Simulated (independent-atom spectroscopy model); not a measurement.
Simulated: angle-resolved photoelectron peak ratio of a uniform film on a substrate, with effective attenuation lengths from TPP-2M inelastic mean free paths (nominal band gaps) corrected for elastic scattering by the single-scattering albedo, Dirac-Hartree-Slater cross sections, magic-angle geometry in the dipole approximation. Angles are from the surface normal. Film ZrN (6.38 g/cm³) on GaN (6.15 g/cm³), photon energy 1253.6 eV, peaks Zr 3p3/2 (film) and Ga 3p3/2 (substrate).

Attenuation lengths: 1.43 nm for the film peak in the film, 1.72 nm for the substrate peak in the film and 1.76 nm in the substrate.

**Question.** The model is R = R∞·[1 − exp(−d/(L_f cos θ))]/exp(−d/(L_s cos θ)), with L_f and L_s the lengths of the film and substrate peaks in the film, and R∞ = 1.543 the ratio of the two bulk signals. How thick is the film?

```csv
emission angle (°),film/substrate ratio
0,0.636
10,0.647
20,0.682
30,0.749
40,0.864
45,0.950
50,1.07
55,1.23
```

**Answer.** d = 0.52 nm. At normal emission 1 − exp(−d/L_f) = 0.305 and exp(−d/L_s) = 0.740, which gives R ≈ 0.636.
